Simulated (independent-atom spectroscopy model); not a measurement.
**Electron backscattering and penetration of CoGe₂**

Material: CoGe₂, density 8.008 g/cm³ (from a DFT-relaxed cell). Monte Carlo simulation with 6000 electron tracks, free-atom Dirac elastic cross sections and the Joy-Luo stopping power; no straggling, secondaries or channelling.

Beam tilt 30° from the normal.

| beam (keV) | backscatter coefficient | mean exit energy / beam energy | depth holding 99 % of tracks (nm) | median deposition depth (nm) | radius holding 90 % of exits (nm) |
| --- | --- | --- | --- | --- | --- |
| 2 | 0.35 | 0.70 | 32 | 9.0 | 16 |
| 25 | 0.35 | 0.71 | 1700 | 490 | 990 |
| 50 | 0.35 | 0.71 | 5300 | 1600 | 3300 |

Run: 2.1 s of CPU time on 1 thread of Intel(R) Xeon(R) Processor @ 2.60GHz (shared host), peak memory 0.87 GiB.
